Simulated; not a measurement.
Mg2TeS, ordered on the wurtzite lattice (P3m1) with 4 atoms a cell at its r2SCAN geometry. The base run uses PBE on a modest mesh; each further run changes one setting, sensibly or not. Doubtful ones may also carry a cap on iterations. All numbers are computed, and spin polarisation is off unless an edit sets a moment.

Base input:
```yaml
crystal:
  lattice:
    - [4.2919952773, 0.0, 0.0]
    - [-2.1459976387, 3.7169769431, 0.0]
    - [0.0, 0.0, 6.981215192]
  atoms:
    - { symbol: S, position: [0.6666666667, 0.3333333333, 0.0057843922] }
    - { symbol: Te, position: [0.3333333333, 0.6666666667, 0.4951852987] }
    - { symbol: Mg, position: [0.6666666667, 0.3333333333, 0.6556041721] }
    - { symbol: Mg, position: [0.3333333333, 0.6666666667, 0.093426137] }
kpoints:
  mp_grid: { grid: [6, 6, 4] }
hamiltonian:
  xc: pbe
scf:
  occupations: { method: fixed }
  n_extra_bands: 5
output:
  forces: true
  stress: true
  eigenvalues: true
```

Base results:
```
Basis set: ecut = 420 eV, 2189 PW (Γ)
Symmetry: 6 space group operations
Space group: P3m1 (ITA 156)
k-points: 24 of 144 (time reversal used)
SCF converged after 6 iterations
Free energy (F): -11734.003444 eV
Fermi energy:    4.744073 eV
--- Forces (eV/Å), atoms counted from 1 ---
  atom   1  S       0.00000      0.00000      0.05056
  atom   2  Te      0.00000      0.00000    -0.04145
  atom   3  Mg      0.00000      0.00000      0.02547
  atom   4  Mg      0.00000      0.00000    -0.03459
--- Stress (GPa, compression-positive) ---
        0.802534       0.000000       0.000000
        0.000000       0.802534       0.000000
        0.000000       0.000000       0.847727
  P = ⅓ Tr σ = 0.8176 GPa (8.176 kbar)
--- Band table (eV; the first three rows and the last of 24) ---
  k-point 0: bands = […, 0.6966, 2.8127, 2.8127, 3.8754, 4.7441, 4.7441, 6.3209, 8.3977, 10.3357, 10.3357, …]
  k-point 1: bands = […, 1.0334, 2.8212, 2.8212, 3.1293, 4.7268, 4.7268, 6.9796, 8.6170, 10.2410, 10.3169, …]
  k-point 2: bands = […, 1.8137, 2.0722, 2.8298, 2.8298, 4.7095, 4.7095, 7.5815, 8.8797, 9.7335, 10.3854, …]
  k-point 23: bands = […, 0.8577, 1.2892, 1.6007, 2.4610, 3.1559, 3.6578, 8.6115, 8.6972, 9.2131, 10.0448, …]
```
The gap over this mesh is 1.577 eV.

Command: `dft run input.yaml --threads 4 --pin off --max-ram 3686MiB --backend cpu --events-out ev --progress --plain --runs-dir out`.

Q: The input is altered as follows. How does the run end?
```yaml
scf:
  max_iter: 71
basis:
  ecutwfc: 80
```

A: 185 plane waves in place of 2189. The free energy moves by +285034 meV an atom, the mean stress by -74.56 GPa and the gap on the mesh by -1.349 eV (to 0.228). The basis is too small: these are errors of the cutoff.
```
Warning: basis.ecutwfc = 80 eV is below the records' recommended 420 eV, and the density's cutoff is lower with it unless basis.ecutrho_ratio is high enough to keep the records' density cutoff: compare with a run at a higher cutoff
Basis set: ecut = 80 eV, 185 PW (Γ)
SCF converged after 11 iterations
Free energy (F): -10593.868101 eV
Fermi energy:    1.735362 eV
--- Forces (eV/Å), atoms counted from 1 ---
  atom   1  S       0.00000      0.00000    -1.90581
  atom   2  Te      0.00000      0.00000      1.88617
  atom   3  Mg      0.00000      0.00000    -1.51240
  atom   4  Mg      0.00000      0.00000      1.53687
--- Stress (GPa, compression-positive) ---
      -54.580427       0.000000       0.000000
        0.000000     -54.580427       0.000000
        0.000000       0.000000    -112.071891
  P = ⅓ Tr σ = -73.7442 GPa (-737.442 kbar)
--- Band table (eV; the first three rows and the last of 24) ---
  k-point 0: bands = […, -2.0405, -0.4735, -0.4735, 0.6377, 1.5171, 1.5171, 1.9636, 4.1309, 8.2436, 8.2436, …]
  k-point 1: bands = […, -1.7855, -0.3499, -0.3499, 0.1705, 1.6838, 1.6838, 2.6006, 4.1619, 8.6020, 8.6020, …]
  k-point 2: bands = […, -1.5428, -0.7185, -0.2716, -0.2716, 1.7354, 1.7354, 3.0189, 4.5224, 8.6655, 8.6655, …]
  k-point 23: bands = […, -2.2329, -2.0771, -1.1034, -0.3473, 0.1517, 0.6649, 4.9606, 5.6096, 7.9925, 8.5361, …]
```

Q: These lines are set or replaced. What follows?
```yaml
basis:
  xc_grid: 3
```

A: Energy, stress and gap stay within 1 meV an atom, 0.1 GPa and 0.005 eV of the base. The result hardly depends on this setting here.

Q: Predict the outcome of this edit.
```yaml
kpoints:
  mp_grid: { grid: [2, 4, 6] }
```

A: The free energy moves by +74 meV an atom, the mean stress by +0.57 GPa (single components by up to 2.6) and the gap on the mesh by -0.019 eV (to 1.558). The mesh breaks the crystal's symmetry, so the stress, and any force that symmetry no longer fixes, lose it too. The mesh is too coarse.
```
Warning: crystal.symmetry: narrowed to the stabiliser of the k-point mesh — unitary ops 6 → 2 […]
Symmetry: 2 space group operations
k-points: 22 of 48 (time reversal used)
SCF converged after 7 iterations
Free energy (F): -11733.707408 eV
Fermi energy:    4.788693 eV
--- Forces (eV/Å), atoms counted from 1 ---
  atom   1  S       0.00000      0.04013      0.05481
  atom   2  Te      0.00000    -0.02709    -0.02510
  atom   3  Mg      0.00000      0.00107      0.00538
  atom   4  Mg      0.00000    -0.01410    -0.03513
--- Stress (GPa, compression-positive) ---
        3.363691       0.000000       0.000000
        0.000000       0.473642      -0.007749
        0.000000      -0.007748       0.330983
  P = ⅓ Tr σ = 1.3894 GPa (13.894 kbar)
--- Band table (eV; the first three rows and the last of 22) ---
  k-point 0: bands = […, 0.7234, 2.8506, 2.8574, 3.9178, 4.7814, 4.7887, 6.3468, 8.4280, 10.3450, 10.3594, …]
  k-point 1: bands = […, 0.8767, 2.8548, 2.8617, 3.5320, 4.7726, 4.7800, 6.6978, 8.5326, 10.3287, 10.3431, …]
  k-point 2: bands = […, 1.3085, 2.7705, 2.8634, 2.8705, 4.7550, 4.7626, 7.3043, 8.7806, 10.0016, 10.3432, …]
  k-point 21: bands = […, 0.8838, 1.3454, 1.9527, 2.7937, 3.3118, 3.5624, 8.4318, 8.6484, 9.6245, 10.2802, …]
```

Q: These lines are set or replaced. What follows?
```yaml
scf:
  occupations: { method: methfessel_paxton, width: 0.5 }
```

A: The free energy moves by +1.7 meV an atom, the mean stress by -0.02 GPa and the gap on the mesh by +0.003 eV (to 1.580). The term −TS is +4.1 meV an atom, of a sign that arises since this scheme's broadening is partly negative. The width begins to be felt.
```
SCF converged after 6 iterations
Free energy (F): -11733.996561 eV
Internal energy: -11734.012857 eV  (E = F + TS)
E sigma→0 (E₀):  -11734.000635 eV
Entropy (-TS):   0.016296 eV (4.074 meV/atom)
Fermi energy:    4.958682 eV
--- Forces (eV/Å), atoms counted from 1 ---
  atom   1  S       0.00000      0.00000      0.05024
  atom   2  Te      0.00000      0.00000    -0.04265
  atom   3  Mg      0.00000      0.00000      0.02837
  atom   4  Mg      0.00000      0.00000    -0.03595
--- Stress (GPa, compression-positive) ---
        0.767145       0.000000       0.000000
        0.000000       0.767145       0.000000
        0.000000       0.000000       0.862320
  P = ⅓ Tr σ = 0.7989 GPa (7.989 kbar)
```

Q: Predict the outcome of this edit.
```yaml
scf:
  occupations: { method: methfessel_paxton, width: 0.2 }
```

A: Energy, stress and gap stay within 1 meV an atom, 0.1 GPa and 0.005 eV of the base.

Q: Predict the outcome of this edit.
```yaml
scf:
  convergence: { dr2_threshold: 1.0e-12 }
  max_iter: 53
```

A: It converges in 11 iterations against the base's 6. The tighter threshold changes nothing that matters: the base was converged.

No spin-orbit coupling is included; it can move band edges with weight on the heavy atoms by tenths of an eV.

Timing: 7 timed runs behind this (inputs of 4 atoms) needed 0.69 to 3 s of wall time each (median 2.2 s), on 4 threads (processor not recorded). Among them: PBE single point, 2.5 s. The program was a development build.
